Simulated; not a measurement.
**Question.** Free-standing sheets of C2H, diamond (111) sheet of 2 bilayers layer and MoN4Si2, MA2Z4 (prismatic core, outer Z over the empty site)-type layer are relaxed with PBE in a plane-wave PAW code. Aligned at the vacuum level, what band offsets and what type of junction result?

**Answer.** C2H: VBM -4.11, CBM -1.08 eV; MoN4Si2: VBM -5.35, CBM -3.63 eV. Valence offset 1.24 eV (C2H higher), conduction offset 2.55 eV (MoN4Si2 lower): type II (staggered).

Mismatch of the primitive lattice constants: 2.531 against 2.910 Å, 13.0 %.

Natural alignment of Kohn–Sham levels: no interface dipole, strain or quasiparticle shift.

All cells were relaxed under the symmetry of their starts (and spin orders); stability against distortions was not tested throughout. Rows with no word on spin ran without spin polarisation. Scalar-relativistic: spin–orbit coupling is off unless named, which matters more the heavier the elements. Constructed layers (a layer type filled with these elements): C2H, diamond (111) sheet of 2 bilayers layer.

Potentials: the later of the program's two PAW sets.

Edges and masses are those of Kohn–Sham bands, whose gap is no quasiparticle gap.
